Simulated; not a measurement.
Geometry optimisation: input, command and trajectory.

```yaml
crystal:
  lattice:
    - [4.1708709924, 0.0, 0.0]
    - [-2.0854354962, 3.6120802353, 0.0]
    - [0.0, 0.0, 6.8474087454]
  atoms:
    - { symbol: Cd, position: [0.6666666667, 0.3333333333, 0.5002244457] }
    - { symbol: Cd, position: [0.3333333333, 0.6666666667, 0.0002244457] }
    - { symbol: P, position: [0.6666666667, 0.3333333333, 0.8747765543] }
    - { symbol: P, position: [0.3333333333, 0.6666666667, 0.3747765543] }
basis:
  ecutwfc: 420
kpoints:
  mp_grid: { grid: [12, 12, 6] }
hamiltonian:
  xc: pbesol
scf:
  occupations: { method: gaussian, width: 0.1 }
output:
  forces: true
  stress: true
  eigenvalues: true
relax:
  adjacent_minimum: "off"
  f_tol: 0.01
  max_steps: 60
  cell: { stress_tol: 0.1 }
```

```bash
dft run input.yaml --threads 1 --pin off --max-ram 2560MiB --backend cpu --events-out ev --progress --plain --runs-dir out
```

All numbers below come from DFT PBEsol, scalar-relativistic, plane waves, PAW.

Of 12 frames 9 are shown, positions in Å and forces in eV/Å; the SCF threshold varies from step to step. Steps run on the plane waves of an earlier cell, with a Pulay correction in the pressure. The basis is chosen afresh for the last frame, the zero of the energies, and at times for earlier ones too; energy and pressure step there, also at an unchanged geometry.

```xyz
4
Lattice="4.1709 0.0000 0.0000 -2.0854 3.6121 0.0000 0.0000 0.0000 6.8474" Properties=species:S:1:pos:R:3:forces:R:3 pbc="T T T" step=1 free_energy_over_end_meV_per_atom=37.06 pressure_GPa=-2.60
Cd    2.0854    1.2040    3.4252    0.0000    0.0000    0.0984
Cd    0.0000    2.4081    0.0015    0.0000    0.0000    0.0984
P     2.0854    1.2040    5.9900    0.0000    0.0000   -0.0984
P     0.0000    2.4081    2.5662    0.0000    0.0000   -0.0984
4
Lattice="4.0847 0.0000 0.0000 -2.0424 3.5375 0.0000 0.0000 0.0000 6.7851" Properties=species:S:1:pos:R:3:forces:R:3 pbc="T T T" step=2 free_energy_over_end_meV_per_atom=23.89 pressure_GPa=-0.02
Cd    2.0424    1.1792    3.4088    0.0000    0.0000    0.0958
Cd    0.0000    2.3583    0.0162    0.0000    0.0000    0.0958
P     2.0424    1.1792    5.9208    0.0000    0.0000   -0.0958
P     0.0000    2.3583    2.5282    0.0000    0.0000   -0.0958
4
Lattice="4.0225 0.0000 0.0000 -2.0112 3.4836 0.0000 0.0000 0.0000 6.9155" Properties=species:S:1:pos:R:3:forces:R:3 pbc="T T T" step=3 free_energy_over_end_meV_per_atom=17.19 pressure_GPa=0.40
Cd    2.0112    1.1612    3.5090    0.0000    0.0000    0.0817
Cd    0.0000    2.3224    0.0513    0.0000    0.0000    0.0817
P     2.0112    1.1612    5.9998    0.0000    0.0000   -0.0817
P     0.0000    2.3224    2.5421    0.0000    0.0000   -0.0817
4
Lattice="3.8558 0.0000 0.0000 -1.9279 3.3392 0.0000 0.0000 0.0000 7.4088" Properties=species:S:1:pos:R:3:forces:R:3 pbc="T T T" step=5 free_energy_over_end_meV_per_atom=2.44 pressure_GPa=-0.32
Cd    1.9279    1.1131    3.8615    0.0000    0.0000   -0.1028
Cd    0.0000    2.2262    0.1571    0.0000    0.0000   -0.1028
P     1.9279    1.1131    6.3256    0.0000    0.0000    0.1027
P     0.0000    2.2262    2.6212    0.0000    0.0000    0.1027
4
Lattice="3.7840 0.0000 0.0000 -1.8920 3.2770 0.0000 0.0000 0.0000 7.5715" Properties=species:S:1:pos:R:3:forces:R:3 pbc="T T T" step=6 free_energy_over_end_meV_per_atom=0.64 pressure_GPa=-0.30
Cd    1.8920    1.0923    3.9739    0.0000    0.0000   -0.1054
Cd    0.0000    2.1847    0.1882    0.0000    0.0000   -0.1054
P     1.8920    1.0923    6.4369    0.0000    0.0000    0.1053
P     0.0000    2.1847    2.6511    0.0000    0.0000    0.1053
4
Lattice="3.7897 0.0000 0.0000 -1.8948 3.2819 0.0000 0.0000 0.0000 7.5326" Properties=species:S:1:pos:R:3:forces:R:3 pbc="T T T" step=7 free_energy_over_end_meV_per_atom=0.43 pressure_GPa=0.08
Cd    1.8948    1.0940    3.9402    0.0000    0.0000    0.0635
Cd    0.0000    2.1880    0.1739    0.0000    0.0000    0.0635
P     1.8948    1.0940    6.4172    0.0000    0.0000   -0.0635
P     0.0000    2.1880    2.6509    0.0000    0.0000   -0.0635
4
Lattice="3.7712 0.0000 0.0000 -1.8856 3.2660 0.0000 0.0000 0.0000 7.5795" Properties=species:S:1:pos:R:3:forces:R:3 pbc="T T T" step=8 free_energy_over_end_meV_per_atom=0.30 pressure_GPa=-0.02
Cd    1.8856    1.0887    3.9756    0.0000    0.0000   -0.0101
Cd    0.0000    2.1773    0.1858    0.0000    0.0000   -0.0101
P     1.8856    1.0887    6.4462    0.0000    0.0000    0.0101
P     0.0000    2.1773    2.6565    0.0000    0.0000    0.0101
4
Lattice="3.7837 0.0000 0.0000 -1.8918 3.2768 0.0000 0.0000 0.0000 7.5518" Properties=species:S:1:pos:R:3:forces:R:3 pbc="T T T" step=10 free_energy_over_end_meV_per_atom=0.04 pressure_GPa=0.01
Cd    1.8918    1.0923    3.9569    0.0000    0.0000   -0.0061
Cd    0.0000    2.1845    0.1809    0.0000    0.0000   -0.0061
P     1.8918    1.0923    6.4269    0.0000    0.0000    0.0061
P     0.0000    2.1845    2.6510    0.0000    0.0000    0.0061
4
Lattice="3.7772 0.0000 0.0000 -1.8886 3.2712 0.0000 0.0000 0.0000 7.5674" Properties=species:S:1:pos:R:3:forces:R:3 pbc="T T T" step=12 free_energy_over_end_meV_per_atom=0.00 pressure_GPa=0.00
Cd    1.8886    1.0904    3.9669    0.0000    0.0000    0.0004
Cd    0.0000    2.1808    0.1832    0.0000    0.0000    0.0004
P     1.8886    1.0904    6.4383    0.0000    0.0000   -0.0004
P     0.0000    2.1808    2.6546    0.0000    0.0000   -0.0004
```

The run took 7.4 min on 1 thread of Arm Neoverse N1, on a shared host, peak memory 0.45 GiB.